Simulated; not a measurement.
# Property card for two-dimensional WGeN$_{4}$Si

WGeN4Si:
```xyz
7
Lattice="2.9403 0.0000 0.0000 -1.4702 2.5464 0.0000 0.0000 0.0000 41.0000" Properties=species:S:1:pos:R:3 pbc="T T F"
N      1.4702     0.8488    16.9266
Si     0.0000     0.0000    17.4007
N      0.0000     0.0000    19.1366
W      0.0000     1.6976    20.3717
N      0.0000     0.0000    21.6027
Ge     0.0000     0.0000    23.4511
N      1.4702     0.8488    24.0734
```
Free-standing layer in the xy plane with vacuum along z and no interaction between images.

Method: DFT-r²SCAN+D4 with PAW potentials. Lattice and atoms are relaxed at this level; other levels are named.

### Structure

```
Item                                         Value
-------------------------------------  -----------
In-plane lattice                       a = 2.940 Å
Distance between the outermost nuclei       7.15 Å
```

### Electronic structure

```
Item                                                                                                                    Result
--------------------------------------------------------------------  --------------------------------------------------------
Band gap                                                                                                    1.79 eV (indirect)
Valence-band maximum                                                                                                      at Γ
Conduction-band minimum                                                                                                   at K
Ionisation potential (Kohn–Sham)                                      5.49 from the upper, 5.01 eV from the lower vacuum level
Electron affinity (Kohn–Sham)                                         3.70 from the upper, 3.22 eV from the lower vacuum level
Electron effective mass, in the valley at K                                                                            0.31 mₑ
Hole effective mass, in the valley at Γ                                                                                 3.4 mₑ
Electron effective mass with spin–orbit coupling, in the valley at K                                                   0.27 mₑ
Step of the vacuum level across the layer                                                                              0.48 eV
Gap with spin–orbit coupling                                                                                           1.77 eV
HSE06 gap on the r²SCAN+D4 cell                                                                                        2.20 eV
```

### Charges

```
Item                                                     Value
-------------  -----------------------------------------------
Bader charges  N -2.36 to -1.52, Si +3.17, W +1.94, Ge +2.15 e
```

Space group P3m1 (Janus MA2Z4-type). The layer was typed in or built on a layer type; whether it exists free-standing was not checked. Symmetry was held in the r²SCAN+D4 relaxation; its stability against distortions is not shown here. No spin polarisation was allowed. Spin–orbit coupling is left out wherever it is not named.

Potentials: the later of the program's two PAW sets.
